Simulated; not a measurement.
LiGaO2:
```
LiGaO2
1.0
    1.45381     0.83936     4.80246
   -1.45381     0.83936     4.80246
    0.00000    -1.67872     4.80246
Ga Li O
1 1 2
Cartesian
  0.00000   0.00000   0.00000
  0.00000   0.00000   7.20369
  0.00000   0.00000   3.72447
  0.00000   0.00000  10.68291
```

Relaxed with r²SCAN. Special points in fractions of this cell's reciprocal vectors: Γ (0.000, 0.000, 0.000); T (0.500, 0.500, 0.500); H2 (0.813, 0.187, 0.500); H0 (0.500, -0.187, 0.187); L (0.500, 0.000, 0.000); S0 (0.344, -0.344, 0.000); S2 (0.656, 0.000, 0.344); F (0.500, 0.000, 0.500).

### Question
List the band energies nearest the valence-band maximum at these points for r²SCAN in a plane-wave PAW code.

### Answer
In eV from the valence-band maximum; about four levels below and three above (degenerate sets whole), none deeper than 8.9 eV; points with the same levels are listed once.

```csv
k,below,above
Γ,-0.41 -0.41 -0.23 -0.20 -0.20,4.88 7.88 14.06
T,-0.49 -0.49 -0.13 -0.13,5.98 8.27 13.68
H2,-3.67 -2.82 -0.76 -0.73,8.85 11.32 11.62
L,-2.07 -2.04 -1.33 -0.46,7.94 10.46 11.96
S0,-3.74 -2.91 -0.76 -0.72,8.91 11.34 11.69
F,-2.26 -1.83 -0.14 -0.13,7.91 8.19 12.78
```

Space group R-3m. A made-up cell: these elements were put on the sites of a structure type; the Crystallography Open Database copy checked does not list it. COD files the formula under space group No. 33, so this cell is another polymorph or a model. Whether it is the stable phase at ambient conditions was not checked. Symmetry was held in the r²SCAN relaxation; its stability against distortions is not shown here. Scalar-relativistic: spin–orbit coupling is off unless named, which matters more the heavier the elements.

Potentials: the later of the program's two PAW sets.
